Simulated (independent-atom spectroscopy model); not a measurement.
Cs₂KMnF₆: microprobe k-ratios

Material: Cs₂KMnF₆, density 4.222 g/cm³ (from a cell in the Crystallography Open Database). k-ratios are calculated against notional pure-element standards by Monte Carlo with 8000 tracks; absorption is included, secondary fluorescence is not, and H to Be give no line. Absorption of lines under 1 keV comes from tables that are poor there, so their k-ratios are uncertain by tens of per cent; lines near an edge of the matrix are ill-defined too.

Beam 10 keV at normal incidence, take-off angle 40°.

| line | mass share (%) | k-ratio | k / mass fraction | escaping fraction | mean depth (nm) |
| --- | --- | --- | --- | --- | --- |
| Cs Lα | 56.1 | 0.474 | 0.84 | 0.97 | 160 |
| K Kα | 8.3 | 0.0907 | 1.10 | 0.95 | 180 |
| Mn Kα | 11.6 | 0.117 | 1.01 | 0.96 | 130 |
| F Kα | 24.1 | 0.118 | 0.49 | 0.35 | 230 |

Run: 0.38 s of CPU time on 1 thread of Intel(R) Xeon(R) Processor @ 2.60GHz (shared host), peak memory 0.87 GiB. The time includes the standards where they had not yet been cached.
